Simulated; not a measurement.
Molecular dynamics on a 1×1×1 supercell (4 atoms) of CaZrN2 (ordering on rocksalt), relaxed with r2SCAN. Forces come from PBEsol in a plane-wave code: a Langevin thermostat at fixed volume, 200 K, steps of 2 fs. Spin polarisation is off, nuclei are classical, and the run is far too short for thermal averages. The structure comes from a prototype and may be hypothetical.

```yaml
crystal:
  lattice:
    - [1.6549609066, 0.9554921249, 5.5968682516]
    - [-1.6549609066, 0.9554921249, 5.5968682516]
    - [0.0, -1.9109842499, 5.5968682516]
  atoms:
    - { symbol: Ca, position: [1.0, 0.0, 0.0] }
    - { symbol: Zr, position: [0.5, 0.5, 0.5] }
    - { symbol: "N", position: [0.23826285, 0.23826285, 0.23826285] }
    - { symbol: "N", position: [0.76173715, 0.76173715, 0.76173715] }
kpoints:
  mp_grid: { grid: [4, 4, 4] }
hamiltonian:
  xc: pbesol
scf:
  occupations: { method: fermi_dirac, width: 0.02 }
md:
  ensemble: nvt_langevin
  temperature: 200
  timestep: 2.0
  n_steps: 40
  initial_velocities: maxwell_boltzmann
  seed: 7162
```

Command: `dft run input.yaml --threads 4 --pin off --max-ram 3686MiB --backend cpu --events-out ev --progress --plain --runs-dir out`. Wall time 29 s on 4 threads of Arm Neoverse V1 (shared host), load about 1.0 per core; peak host memory 0.41 GiB.

```csv
step,t (fs),T (K),free energy F from step 0 (meV/atom),kinetic energy (meV/atom),largest force (eV/Å)
0,0,150,0.0,19.4,0.08
1,2,127,0.3,16.4,0.12
2,4,138,1.3,17.8,0.23
3,6,123,3.0,15.9,0.35
4,8,107,5.1,13.8,0.45
5,10,76,7.0,9.8,0.54
6,12,75,8.8,9.7,0.60
7,14,66,10.0,8.6,0.64
8,16,75,10.5,9.7,0.64
9,18,64,10.1,8.3,0.61
10,20,86,9.0,11.1,0.56
11,22,144,7.4,18.6,0.48
12,24,142,5.7,18.4,0.42
13,26,150,4.3,19.4,0.35
14,28,185,3.2,23.9,0.28
15,30,206,2.6,26.6,0.20
16,32,211,2.9,27.2,0.20
17,34,197,4.1,25.5,0.28
18,36,152,5.8,19.6,0.38
19,38,148,7.7,19.1,0.46
20,40,142,9.8,18.3,0.53
21,42,161,12.1,20.8,0.61
22,44,148,14.1,19.1,0.66
23,46,110,15.5,14.2,0.69
24,48,86,16.5,11.1,0.70
25,50,88,16.6,11.4,0.68
26,52,100,16.3,12.9,0.65
27,54,116,15.6,14.9,0.66
28,56,129,14.7,16.7,0.70
29,58,148,13.6,19.1,0.74
30,60,173,13.0,22.4,0.81
31,62,200,13.2,25.8,0.90
32,64,216,13.6,28.0,0.98
33,66,179,14.3,23.1,1.05
34,68,171,15.3,22.1,1.09
35,70,126,16.0,16.3,1.09
36,72,127,15.9,16.4,1.05
37,74,129,15.1,16.7,0.94
38,76,134,13.6,17.3,0.79
39,78,157,12.1,20.3,0.64
40,80,142,11.1,18.4,0.53
```

The temperature starts at 150 K, is lowest at step 9 (64 K, 18 fs) and ends at 142 K. The atoms start on their lattice sites with kinetic energy alone, so much of it first passes into potential energy. The first value is 3/4 of the setting, since velocities are drawn without the motion of the centre of mass and T is counted over all atoms. By the last step the atoms have moved 0.08 Å in the root mean square, the drift of the whole cell taken out, 0.10 Å at most.

Positions (Å) and forces (eV/Å) at step 40:
```
Ca   1.661   0.903   5.552     0.061   0.170   0.394
Zr   0.030  -0.110   8.387    -0.204   0.296  -0.308
N    0.034   0.067   4.022    -0.314  -0.426  -0.050
N   -0.039   0.038  12.798     0.458  -0.040  -0.035
```
